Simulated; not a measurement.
Input file for the program:

Input:
```yaml
crystal:
  lattice:
    - [-2.6407701129, 2.6407701129, 2.6407701129]
    - [2.6407701129, -2.6407701129, 2.6407701129]
    - [2.6407701129, 2.6407701129, -2.6407701129]
  atoms:
    - { symbol: K, position: [0.0, 0.0, 0.0] }
kpoints:
  mp_grid: { grid: [11, 11, 11] }
  band_path:
    path:
      - [[0.0, 0.0, 0.0], [0.5, -0.5, 0.5], [0.0, 0.0, 0.5], [0.0, 0.0, 0.0], [0.25, 0.25, 0.25], [0.5, -0.5, 0.5]]  # Γ-H-N-Γ-P-H
      - [[0.25, 0.25, 0.25], [0.0, 0.0, 0.5]]  # P-N
    npoints: 18
basis: { xc_grid: 2 }
hamiltonian:
  xc: pbe
  pseudopotentials: { paw: { folder: ./paw }, kind: paw }
scf:
  n_extra_bands: 8
  convergence: { dr2_threshold: 0.0000000001 }
  occupations: { method: gaussian, width: 0.1 }
checkpoint: { write: metal.run }
output:
  forces: true
  stress: true
  eigenvalues: true
  cutoff_correction: 700 eV
  dos:
    e_range: [-15.0, 12.0]
    de: 0.05
    nscf_kmesh: { grid: [17, 17, 17] }
    projected: { site_lists: { cell: [K] } }
```

Output (shortened):

```
Pseudopotential: K, paw, valence charge 9
Functional definition: PBE
Crystal: 1 atoms, lattice volume = 73.663 Å³
Basis set: ecut = 420 eV, 1433 PW (Γ), exchange–correlation on 64×64×64 points (8 copies of the dense FFT grid, shifted against one another)
Bands: 13, of which v1, the nominal top of the filled ones, is band 5 counted from 1 (4 counted from 0)
Symmetry: 48 space group operations
Space group: Im-3m (ITA 229), of the structure as read, at distance tolerance 4.2e-5 Å
k-points: 56 of 1331
SCF iter   1: F=—  HF=-1537.792493 eV  |F-HF|=—  |Δ(HF+E_count)|=         —  Δρ=3.28e-3  dr2=1.89e-2  ethr=3.10e-3  ⟨swp⟩=6.0  Hψ=4845  notcnv=0
preconditioner: auto → Kerker (q_TF=auto, 1.922 Å⁻¹)
SCF iter   2: F=—  HF=-1537.789264 eV  |F-HF|=—  |Δ(HF+E_count)|=   3.23e-3  Δρ=1.87e-3  dr2=8.17e-3  ethr=2.10e-4  ⟨swp⟩=1.1  Hψ=1180  notcnv=0  defer=27
SCF iter   3: F=—  HF=-1537.788273 eV  |F-HF|=—  |Δ(HF+E_count)|=   9.90e-4  Δρ=7.29e-4  dr2=1.13e-3  ethr=9.08e-5  ⟨swp⟩=2.6  Hψ=766  notcnv=0  defer=27
SCF iter   4: F=—  HF=-1537.788288 eV  |F-HF|=—  |Δ(HF+E_count)|=   1.46e-5  Δρ=9.00e-5  dr2=5.87e-6  ethr=1.26e-5  ⟨swp⟩=2.0  Hψ=742  notcnv=0  defer=27
SCF iter   5: F=—  HF=-1537.788293 eV  |F-HF|=—  |Δ(HF+E_count)|=   5.11e-6  Δρ=2.03e-5  dr2=3.17e-7  ethr=6.52e-8  ⟨swp⟩=2.4  Hψ=796  notcnv=0  defer=27
SCF iter   6: F=—  HF=-1537.788293 eV  |F-HF|=—  |Δ(HF+E_count)|=   3.84e-7  Δρ=4.70e-6  dr2=1.97e-8  ethr=3.52e-9  ⟨swp⟩=1.7  Hψ=624  notcnv=0  defer=40
SCF iter   7: F=—  HF=-1537.788294 eV  |F-HF|=—  |Δ(HF+E_count)|=   4.61e-8  Δρ=6.60e-7  dr2=3.40e-10  ethr=2.19e-10  ⟨swp⟩=2.1  Hψ=659  notcnv=0  defer=40
SCF iter   8: F=-1537.788294 eV  HF=-1537.788294 eV  |F-HF|=2.02e-11  |Δ(HF+E_count)|=   1.00e-9  Δρ=9.33e-8  dr2=6.02e-12  ethr=1.11e-12  ⟨swp⟩=8.5  Hψ=3686  notcnv=0
SCF 1 converged in 8 iterations: F = -1537.788294 eV  dr2 = 6.02e-12
NSCF: frozen V_eff on 110 k-points
NSCF: frozen V_eff on 165 k-points
SCF converged after 8 iterations
Free energy (F): -1537.788294 eV
Harris-Foulkes:  -1537.788294 eV  (|F-HF|=2.02e-11)
Internal energy: -1537.785271 eV  (E = F + TS)
E sigma→0 (E₀):  -1537.786782 eV
Entropy (-TS):   -0.003023 eV (-3.023 meV/atom)
Estimated correction to a cutoff of 700 eV: -0.000069 eV
Fermi energy:    1.779372 eV
--- Per-component energies (eV) ---
  E_band       = -142.948252
  E_kinetic    = 252.826846
  E_local      = -755.527144  (includes V_loc(G=0)·N_el)
  E_nonlocal   = 13.048978
  E_hartree    = 269.806935
  E_xc         = -133.962466
  E_vxc        = -163.474619  (∫ρ·V_xc dr)
  E_paw        = -782.135657  (= ΣΔE_a)
  E_vpaw       = -29.436208  (= ΣTr[D̂ρ^β])
  E_aug_tail   = -0.000004  (compensation charges beyond the density's cutoff)
  E_ewald      = -401.842759
  E_smearing   = -0.003023  (= −TS)
  E_closure    = 0.000000  (closes the sum)
  Σ components = -1537.788294   (vs F -1537.788294, Δ=0.00e0)
  [band-id]    e_kinetic+e_local+e_nonlocal+2·e_hartree+e_vxc+e_vpaw+e_augmentation_tail = -142.948281   (vs E_band -142.948252, Δ=-2.87e-5)
--- Forces (eV/Å), atoms counted from 1 ---
  atom   1  K      0.00000000     0.00000000     0.00000000
  max |Σ_I F_I| component: 0.0 eV/Å
--- Stress (GPa, compression-positive) ---
        0.000077       0.000000       0.000000
        0.000000       0.000077       0.000000
        0.000000       0.000000       0.000077
  P = ⅓ Tr σ = 0.0001 GPa (0.001 kbar)
--- Band table (eV; the first three rows and the last of 56) ---
  k-point 0: bands = ["-30.3774", "-13.8278", "-13.8278", "-13.8278", "-0.4017", "6.0347", "6.0347", "6.0347", "6.9304", "6.9304", "9.6843", "9.6843", "9.6843"]
  k-point 1: bands = ["-30.3771", "-13.8332", "-13.8296", "-13.8278", "-0.2991", "5.8773", "5.9029", "6.1153", "6.7588", "6.9045", "9.8009", "9.9358", "10.0128"]
  k-point 2: bands = ["-30.3762", "-13.8477", "-13.8344", "-13.8278", "0.0032", "5.2856", "5.6063", "6.3541", "6.6963", "6.8705", "9.6853", "9.7120", "10.5692"]
  k-point 55: bands = ["-30.3703", "-13.8762", "-13.8753", "-13.8753", "3.2980", "3.4664", "5.1974", "5.2098", "5.2098", "7.4922", "7.9798", "8.1057", "8.1057"]
```

Cost: very roughly 9 core-seconds on shared cores.

The cell was relaxed with PBE under the symmetry of its start.

Potentials: the earlier of the program's two PAW sets.

The program is a plane-wave DFT code.
